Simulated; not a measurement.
Input:

IrOs3:
```cif
data_IrOs3
_chemical_formula_sum 'Os3 Ir1'
_space_group_name_H-M_alt 'P 1'
_space_group_IT_number 1
_cell_length_a 3.85705
_cell_length_b 3.85705
_cell_length_c 3.85705
_cell_angle_alpha 90.000
_cell_angle_beta 90.000
_cell_angle_gamma 90.000
loop_
_space_group_symop_operation_xyz
  'x, y, z'
loop_
_atom_site_label
_atom_site_type_symbol
_atom_site_fract_x
_atom_site_fract_y
_atom_site_fract_z
_atom_site_occupancy
Os1 Os 0.00000 0.50000 0.50000 1
Os2 Os 0.50000 0.50000 0.00000 1
Os3 Os 0.50000 0.00000 0.50000 1
Ir1 Ir 0.00000 0.00000 0.00000 1
```

This is the PBE-relaxed structure.

**Question.** All from PBE (plane waves, PAW), unless another level is named. Give the density of states at the Fermi level.

**Answer.** 0.64 states/eV per atom (mean over ±0.08 eV).

**Question.** Next, the formation energy from the elements (no fitted shifts)?

**Answer.** 0.081 eV/atom.

Space group Pm-3m (Cu3Au type). The start of the workflow was typed in or built on a structure type; neither database checked (COD, Materials Project) lists it. Its standing as an ambient phase is unchecked. The PBE relaxation kept the symmetry of its start; its stability against distortions is not shown here. No spin polarisation was allowed. The references are the lowest solids computed at this level, not always the standard phases. Spin–orbit coupling is left out wherever it is not named.

Potentials: the earlier of the program's two PAW sets.
